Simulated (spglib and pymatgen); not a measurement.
## HfSiO$_{4}$ in I4₁/amd

Space group I4₁/amd, origin choice 1 (No. 141); a = b = 6.553 Å, c = 5.964 Å, α = β = γ = 90.00°

```csv
atom,site,symmetry,x,y,z
Hf,4a,-4m2,0.0000,0.0000,0.0000
Si,4b,-4m2,0.0000,0.0000,0.5000
O,16h,.m.,0.3149,0.0000,0.0692
```

Generate every atomic position in the conventional cell.

24 atoms, in fractional coordinates:

| atom | x | y | z |
|---|---|---|---|
| Hf | 0.0000 | 0.0000 | 0.0000 |
| Hf | 0.0000 | 0.5000 | 0.2500 |
| Hf | 0.5000 | 0.0000 | 0.7500 |
| Hf | 0.5000 | 0.5000 | 0.5000 |
| Si | 0.0000 | 0.0000 | 0.5000 |
| Si | 0.0000 | 0.5000 | 0.7500 |
| Si | 0.5000 | 0.0000 | 0.2500 |
| Si | 0.5000 | 0.5000 | 0.0000 |
| O | 0.0000 | 0.1851 | 0.3192 |
| O | 0.0000 | 0.3149 | 0.9308 |
| O | 0.0000 | 0.6851 | 0.9308 |
| O | 0.0000 | 0.8149 | 0.3192 |
| O | 0.1851 | 0.0000 | 0.6808 |
| O | 0.1851 | 0.5000 | 0.5692 |
| O | 0.3149 | 0.0000 | 0.0692 |
| O | 0.3149 | 0.5000 | 0.1808 |
| O | 0.5000 | 0.1851 | 0.4308 |
| O | 0.5000 | 0.3149 | 0.8192 |
| O | 0.5000 | 0.6851 | 0.8192 |
| O | 0.5000 | 0.8149 | 0.4308 |
| O | 0.6851 | 0.0000 | 0.0692 |
| O | 0.6851 | 0.5000 | 0.1808 |
| O | 0.8149 | 0.0000 | 0.6808 |
| O | 0.8149 | 0.5000 | 0.5692 |

Structure: Materials Project mp-4609, relaxed with DFT. By spglib and pymatgen, symprec 0.01 Å.
